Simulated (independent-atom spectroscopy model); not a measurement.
K₃Nb₃B₂O₁₂: ion backscattering

Material: K₃Nb₃B₂O₁₂, density 3.746 g/cm³ (from a DFT-relaxed cell). Calculated for a thin film: kinematic factor at the mean atomic weight, Rutherford cross section in the laboratory frame with L'Ecuyer screening, area = atoms × cross section. Energy loss, isotope splitting and nuclear resonances are left out, resolution is ideal, and atoms about as light as the ion give no peak.

Input settings:

```yaml
task: "rbs"
elements: ["K", "Nb", "B", "O"]
counts: [3, 3, 2, 12]
density: 3.746   # g/cm^3
ion: "H"
ion_energy: 0.3   # MeV
scattering_angle: 170   # deg
```

Conditions: 0.3 MeV ¹H ions, scattering angle 170°.

| energy (keV) | assignment | relative intensity | kinematic factor | cross section (b/sr) |
| --- | --- | --- | --- | --- |
| 207.0 | B | 1.0 | 0.6901 | 0.359 |
| 233.6 | O | 15.4 | 0.7786 | 0.926 |
| 270.8 | K | 21.8 | 0.9028 | 5.23 |
| 287.4 | Nb | 100.0 | 0.9579 | 24.0 |

Task: How do the shares of the listed intensity compare with the atomic fractions?

Result: Nb: 72.4 % of the intensity, 15.0 % of the atoms; K: 15.8 % of the intensity, 15.0 % of the atoms; O: 11.2 % of the intensity, 60.0 % of the atoms; B: 0.7 % of the intensity, 10.0 % of the atoms. The Rutherford cross section grows roughly as Z².
